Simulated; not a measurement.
Cr3B7BrO13: a ladder of calculations

Cell of run 1: a structure deposited in the COD, ions relaxed with PBE at fixed cell.

```
CELL_PARAMETERS angstrom
0.00000 6.06700 6.06700
6.06700 0.00000 6.06700
6.06700 6.06700 0.00000
ATOMIC_POSITIONS crystal
Cr 0.50000 0.00000 0.00000
Cr 0.00000 0.50000 0.00000
Cr 0.00000 0.50000 0.50000
Cr 0.50000 0.00000 0.50000
Cr 0.00000 0.00000 0.50000
Cr 0.50000 0.50000 0.00000
B 0.08009 0.08009 0.08009
B 0.25972 0.58009 0.58009
B 0.08009 0.08009 0.75972
B 0.58009 0.25972 0.58009
B 0.75972 0.08009 0.08009
B 0.58009 0.58009 0.58009
B 0.08009 0.75972 0.08009
B 0.58009 0.58009 0.25972
B 0.75000 0.25000 0.25000
B 0.25000 0.75000 0.25000
B 0.25000 0.75000 0.75000
B 0.75000 0.25000 0.75000
B 0.25000 0.25000 0.75000
B 0.75000 0.75000 0.25000
Br 0.25000 0.25000 0.25000
Br 0.75000 0.75000 0.75000
O 0.00000 0.00000 0.00000
O 0.50000 0.50000 0.50000
O 0.25838 0.10118 0.93572
O 0.20472 0.43572 0.75838
O 0.10118 0.25838 0.70472
O 0.43572 0.20472 0.60118
O 0.70472 0.93572 0.10118
O 0.60118 0.75838 0.43572
O 0.93572 0.70472 0.25838
O 0.75838 0.60118 0.20472
O 0.93572 0.25838 0.10118
O 0.75838 0.20472 0.43572
O 0.70472 0.10118 0.25838
O 0.60118 0.43572 0.20472
O 0.10118 0.70472 0.93572
O 0.43572 0.60118 0.75838
O 0.25838 0.93572 0.70472
O 0.20472 0.75838 0.60118
O 0.20472 0.60118 0.43572
O 0.10118 0.93572 0.25838
O 0.43572 0.75838 0.20472
O 0.25838 0.70472 0.10118
O 0.75838 0.43572 0.60118
O 0.70472 0.25838 0.93572
O 0.60118 0.20472 0.75838
O 0.93572 0.10118 0.70472
```

Sites (sets of like atoms) are named by element and the number of their first atom in this list.

All runs are DFT with the program (plane waves and PAW, scalar-relativistic unless spin–orbit coupling is named, Γ-centred meshes, Fermi–Dirac smearing where given) in this cell. Start moments of run 1 as typed (μB): 4 -4 -4 4 -4 4 0 0 0 0 0 0 0 0 0 0 0 0 0 0 0 0 0 0 0 0 0 0 0 0 0 0 0 0 0 0 0 0 0 0 0 0 0 0 0 0 0 0 by atom.

Run 1: PBE, antiparallel start moments, at the relaxed atoms; 420 eV, 3×3×3 k-points, smearing 0.02 eV.
Run 2: PBE+U, antiparallel start moments, at the relaxed atoms; 420 eV, 3×3×3 k-points, smearing 0.02 eV (U = 4.5 eV on Cr d).
Run 3: r2SCAN, antiparallel start moments, at the relaxed atoms; 500 eV, 3×3×3 k-points, smearing 0.02 eV.

| run | Cr V_zz (η) | B7 V_zz (η) | B15 V_zz (η) | O25 V_zz (η) | absolute moment (μB) |
| --- | --- | --- | --- | --- | --- |
| 1 | -3.57 (0.00) | 1.25 (0.00) | -0.11 (0.00) | -10.12 (0.55) | 24.0 |
| 2 | ? | ? | ? | ? | ? |
| 3 | -3.38 (0.00) | 1.33 (0.00) | -0.12 (0.00) | -10.05 (0.59) | 24.2 |

V_zz in 10²¹ V/m²; 4 of the 6 sets of like atoms are followed.

Task: Estimate the row of run 2.

Result: Cr: -4.25 (0.00); B7: 1.25 (0.00); B15: -0.098 (0.00); O25: -10.02 (0.60); absolute moment (μB): 24.5. It lies nearest to run 1, from whose tensors on these sites it differs by 0.69 at most (largest principal value of the difference, on Cr). Taken one at a time, the Hubbard term moves the tensors on these sites by up to 0.69 (largest principal value of the change, on Cr), the functional (r2SCAN with its higher cutoff) by 0.22 (O25).

The magnetic order is the one that the run reached from its start moments, not necessarily the measured one. In run 3 the program didn't check the stability of the electronic state in full, so a lower one may lie near. In run 2 the atoms aren't at the calculated equilibrium (largest force 0.28 eV/Å). The cell isn't the equilibrium one in run 2 (calculated pressure 5 GPa), and the entry's cell may itself be off. 

Time and hardware: 3 timed runs behind this (inputs of 48 atoms) took 87 s to 3 min of wall time each, on 4 threads of Intel Xeon Platinum 8259CL (Skylake/Cascade Lake). Launch command: `dft run input.yaml --threads 4 --pin off --max-ram 8192MiB --backend cpu --events-out ev --progress --plain --runs-dir out`. The hosts were shared, so the times are rough. The program was a development build.
